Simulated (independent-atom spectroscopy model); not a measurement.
Simulated: specular X-ray reflectivity by Parratt recursion with Névot-Croce roughness and Henke factors; no beam divergence or background; θ is the grazing angle of incidence, not 2θ. Photon energy 8047.8 eV (λ = 1.5406 Å).

Task: A film of GaP lies on SrTiO₃ (density 5.12 g/cm³, roughness 0.93 nm). What thickness, density and surface roughness give this curve?

| θ (°) | log₁₀ R |
| --- | --- |
| 0.1 | -0.01 |
| 0.15 | -0.02 |
| 0.2 | -0.03 |
| 0.25 | -0.05 |
| 0.3 | -0.28 |
| 0.35 | -1.44 |
| 0.4 | -1.40 |
| 0.45 | -1.73 |
| 0.5 | -2.30 |
| 0.55 | -3.12 |
| 0.6 | -3.07 |
| 0.65 | -2.84 |
| 0.7 | -2.87 |
| 0.75 | -3.11 |
| 0.8 | -3.56 |
| 0.85 | -4.23 |
| 0.9 | -4.28 |
| 0.95 | -4.01 |
| 1 | -3.98 |
| 1.05 | -4.15 |
| 1.1 | -4.51 |
| 1.15 | -5.12 |
| 1.2 | -5.53 |
| 1.25 | -5.20 |
| 1.3 | -5.08 |
| 1.35 | -5.17 |
| 1.4 | -5.45 |
| 1.45 | -5.96 |
| 1.5 | -6.69 |
| 1.55 | -6.53 |
| 1.6 | -6.27 |
| 1.65 | -6.27 |
| 1.7 | -6.48 |
| 1.75 | -6.89 |
| 1.8 | -7.60 |
| 1.85 | -8.08 |
| 1.9 | -7.64 |
| 1.95 | -7.52 |
| 2 | -7.64 |
| 2.05 | -7.95 |

Result: The curve was made with thickness 13.4 nm, density 3.74 g/cm³ and roughness 0.98 nm. In a fit the fringe spacing fixes the thickness, the fringe contrast the density (the film is lighter than the substrate, whose critical angle can dominate), and the decay at high angle the roughness. Three successive clear minima on this grid, from 1.2° to 1.85°, give λ/(2Δsin θ) ≈ 14 nm without a refraction correction.
